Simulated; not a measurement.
CdIn₂S₄ (spinel, Fd-3m), the unnamed program at the LDA level (PAW), all energies at zero smearing, with the estimated change up to a 700 eV cutoff added, with one set of potentials and settings (totals compare only within such a set). Cell of 14 atoms (2 Cd, 4 In, 8 S): -45029.465 eV.

| element | reference phase | E (eV/atom) |
|---|---|---|
| Cd | P6_3/mmc, 2 atoms in the cell | -8117.8923 |
| In | I4/mmm, 1 atoms in the cell | -5457.1653 |
| S | Fddd, 32 atoms in the cell | -869.4931 |

Formation energy per atom, worked out: (-45029.465 − 2×(-8117.8923) − 4×(-5457.1653) − 8×(-869.4931))/14 = -0.648 eV/atom (-63 kJ per mol of atoms), at 0 K, without zero-point energy or fitted corrections.

The cell was relaxed with LDA under the symmetry of its start. The references are the lowest solids computed at this level, not always the standard phases.

Potentials: the later of the program's two PAW sets.
